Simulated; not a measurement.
Nb2OSSe:
```
CELL_PARAMETERS angstrom
      4.10500     0.00000     0.00000
      0.00000     4.10500     0.00000
      0.00000     0.00000    33.00000
ATOMIC_POSITIONS crystal
  O  0.00000 0.00000 0.51340
  Nb 0.00000 0.50000 0.50245
  Nb 0.50000 0.00000 0.50245
  Se 0.50000 0.50000 0.44893
  S  0.50000 0.50000 0.55107
```
The run is spin-polarised; directions of the spins, atom by atom: 0 ↑ ↓ 0 0.
Free-standing layer in the xy plane with vacuum along z and no interaction between images.

Relaxed with r²SCAN+D4.

**Question.** All from r²SCAN+D4 (plane waves, PAW), unless another level is named. Give the electronic character.

**Answer.** metallic.

**Question.** What about the work function?

**Answer.** 5.49 from the upper, 4.89 eV from the lower vacuum level.

Space group P4mm (V2Se2O-type). The layer was typed in or built on a layer type; whether it exists free-standing was not checked. The r²SCAN+D4 relaxation kept the symmetry of its start, as lowered by the spin order; whether a distortion lowers the energy is not shown. Magnetic state: antiferromagnetic, chosen from 3 collinear starts compared on coarse meshes (ties went to the first, and starts can fall back to one state), not a proven ground state. Other orbital occupations within this spin state were not tried. No Hubbard U is applied.

Potentials: the later of the program's two PAW sets.
